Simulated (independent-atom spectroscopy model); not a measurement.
Model calculation of the angle-resolved photoelectron peak ratio of a uniform film on a substrate, with effective attenuation lengths from TPP-2M inelastic mean free paths (nominal band gaps) corrected for elastic scattering by the single-scattering albedo, Dirac-Hartree-Slater cross sections, magic-angle geometry in the dipole approximation. Angles are from the surface normal. Film GaAs (4.83 g/cm³) on Si (2.33 g/cm³), photon energy 1486.7 eV, peaks Ga 2p3/2 (film) and Si 2s (substrate).

Attenuation lengths: 0.864 nm for the film peak in the film, 2.43 nm for the substrate peak in the film and 2.75 nm in the substrate.

Problem. The model is R = R∞·[1 − exp(−d/(L_f cos θ))]/exp(−d/(L_s cos θ)), with L_f and L_s the lengths of the film and substrate peaks in the film, and R∞ = 2.818 the ratio of the two bulk signals. How thick is the film?

```tsv
emission angle (°)	film/substrate ratio
0	5.18
10	5.26
20	5.53
30	6.03
40	6.93
45	7.62
50	8.58
55	9.99
```

Solution. d = 1.8 nm. At normal emission 1 − exp(−d/L_f) = 0.875 and exp(−d/L_s) = 0.477, which gives R ≈ 5.18.
